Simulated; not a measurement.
Clean, relaxed (001) surface of Ti2C, space group R-3m (No. 166) (top face towards +c; atoms held fixed, by place in the list: 1, 2, 3):

```
CELL_PARAMETERS angstrom
3.08351 0.00000 0.00000
-1.54176 2.67040 0.00000
0.00000 0.00000 24.10510
ATOMIC_POSITIONS crystal
Ti 0.33333 0.66667 0.35262
C 0.00000 0.00000 0.39987
Ti 0.66667 0.33333 0.44712
Ti 0.00000 0.00000 0.55151
C 0.66667 0.33333 0.60030
Ti 0.33333 0.66667 0.64551
```

Level of theory: DFT PBE, scalar-relativistic, plane waves, PAW. Plane waves to 420 eV, a k mesh through Γ of 12×12×1 on the computed 6-atom cell and Gaussian smearing (0.10 eV); no spin polarisation. A dipole correction removes the field between periodic images along c.

N (atom) is adsorbed on the top face, one adsorbate per 8.2 Å², and relaxed from 3 starting sites (fractions of a and b). E_ads counts from the clean slab and the free adsorbate (spin-polarised where it has unpaired electrons); negative means bound. Heights count from the highest slab atom after relaxation. Δφ is the top face's. Δp counts per cell along +c. Bonded neighbours lie within 1.25 times the sum of covalent radii (1.35 for H) and, on that scale, within 12 % of the closest. With the adsorbate the cell is lengthened along c to keep the vacuum.

| start | ends at | E_ads (eV) | height (Å) | shortest contact | Δφ (eV) | Δp (e·Å) |
| --- | --- | --- | --- | --- | --- | --- |
| top (Ti) at (0.33, 0.67) | (0.33, 0.67), 1 bonded neighbour (Ti) | -2.62 | 1.81 | N–Ti 1.81 Å | +4.18 | -0.189 |
| hollow (Ti-Ti-Ti) at (0.00, 0.00) | (0.00, 0.00), 3 bonded neighbours (Ti) | -6.80 | 0.72 | N–Ti 1.92 Å | +2.08 | -0.093 |
| bridge (Ti-Ti) at (0.83, 0.67) | (0.00, 0.00), 3 bonded neighbours (Ti) | -6.80 | 0.72 | N–Ti 1.92 Å | +2.08 | -0.093 |


Each end is the local minimum or symmetric point that its start leads to. The slab is only 7.1 Å thick, so the energies aren't converged with thickness.

Spin polarisation was left out, and a magnetic state may lie lower.

Wall times, where recorded: PBE single point, 44 s on one thread (processor not recorded); PBE relaxation (4 runs, 6 to 7 atoms), 26 s to 3.9 min each on one thread of Intel Xeon 6975P-C (Granite Rapids); PBE cell relaxation (3 atoms), 68 s on one thread of Intel Xeon 6975P-C (Granite Rapids). Launch command of the longest: `dft run input.yaml --threads 1 --pin off --max-ram 2560MiB --backend cpu --events-out ev --progress --plain --runs-dir out`. This isn't a like-for-like benchmark. Some hosts were shared with other jobs. The program was a development build.
